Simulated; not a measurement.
WC2:
```
CELL_PARAMETERS angstrom
      3.23193     0.00000     0.00000
     -1.61597     2.79894     0.00000
      0.00000     0.00000     9.09688
ATOMIC_POSITIONS crystal
  W  0.33333 0.66667 0.25000
  W  0.66667 0.33333 0.75000
  C  0.33333 0.66667 0.84218
  C  0.66667 0.33333 0.34218
  C  0.66667 0.33333 0.15782
  C  0.33333 0.66667 0.65782
```

Relaxed with LDA. Special points in fractions of this cell's reciprocal vectors: Γ (0.000, 0.000, 0.000); M (0.500, 0.000, 0.000); K (0.333, 0.333, 0.000); A (0.000, 0.000, 0.500); L (0.500, 0.000, 0.500); H (0.333, 0.333, 0.500).

Problem. List the band energies nearest the Fermi level at these points for DFT-LDA with PAW potentials.

Solution. In eV from the Fermi level; about four levels below and three above (degenerate sets whole), none deeper than 8.9 eV; points with the same levels are listed once.

| k | below | above |
|---|---|---|
| Γ | -1.49 -1.49 -1.37 -1.37 | 3.32 3.36 4.80 |
| M | -2.43 -1.61 -1.57 -1.18 | 0.45 1.47 1.49 |
| K | -1.69 -1.69 -0.64 -0.60 | 0.61 0.61 0.76 0.76 |
| A | -1.43 -1.43 -1.43 -1.43 | 3.32 3.32 5.47 5.47 5.47 5.47 |
| L | -2.47 -2.47 -1.07 -1.07 | 0.87 0.87 1.48 1.48 |
| H | -1.75 -1.75 -0.62 -0.62 | 0.35 0.35 1.03 1.03 |

Space group P6_3/mmc. The start of the workflow was typed in or built on a structure type; neither database checked (COD, Materials Project) lists it. Its standing as an ambient phase is unchecked. Symmetry was held in the LDA relaxation. At this level the phase is dynamically unstable (imaginary phonons). No spin polarisation was allowed. Its formation energy is positive at this level, so the cell may be metastable or incomplete. A crystal of weakly bound layers computed without a dispersion correction: the cell and the soft elastic constants depend strongly on that. Scalar-relativistic: spin–orbit coupling is off unless named, which matters more the heavier the elements.

Potentials: the earlier of the program's two PAW sets. The files were generated under PBE; for other functionals the program regenerates the frozen cores, and for LDA and PBEsol the local potential too.
